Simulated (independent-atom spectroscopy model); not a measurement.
# CaB₂O₄: neutron scattering length density

Material: CaB₂O₄, density 2.71 g/cm³ (from a DFT-relaxed cell). Computed from tabulated neutron scattering lengths and cross sections; absorption goes as the wavelength, and magnetic scattering is left out.

Wavelength 10 Å.

| Item | Value |
| --- | --- |
| Scattering length density | 5.00 × 10⁻⁶ Å⁻² |
| Absorption coefficient | 111 cm⁻¹ |
| Incoherent coefficient | 0.0448 cm⁻¹ |
| N × coherent cross section (no crystal structure) | 0.348 cm⁻¹ |
| 1/e length, absorption and incoherent | 0.0902 mm |
| X-ray scattering length density at Cu Kα (rₑNΣf₁, Henke) | 22.9 × 10⁻⁶ Å⁻² |
